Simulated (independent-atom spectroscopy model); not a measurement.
Model calculation of the angle-resolved photoelectron peak ratio of a uniform film on a substrate, with effective attenuation lengths from TPP-2M inelastic mean free paths (nominal band gaps) corrected for elastic scattering by the single-scattering albedo, Dirac-Hartree-Slater cross sections, magic-angle geometry in the dipole approximation. Angles are from the surface normal. Film WSe₂ (8.57 g/cm³) on Al₂O₃ (3.95 g/cm³), photon energy 1486.7 eV, peaks W 4d5/2 (film) and O 1s (substrate).

Attenuation lengths: 1.77 nm for the film peak in the film, 1.43 nm for the substrate peak in the film and 2.06 nm in the substrate.

Task: The model is R = R∞·[1 − exp(−d/(L_f cos θ))]/exp(−d/(L_s cos θ)), with L_f and L_s the lengths of the film and substrate peaks in the film, and R∞ = 0.6152 the ratio of the two bulk signals. How thick is the film?

```csv
emission angle (°),film/substrate ratio
0,0.534
10,0.546
20,0.585
30,0.661
40,0.800
45,0.910
50,1.07
55,1.30
```

Result: d = 1.0 nm. At normal emission 1 − exp(−d/L_f) = 0.431 and exp(−d/L_s) = 0.497, which gives R ≈ 0.534.
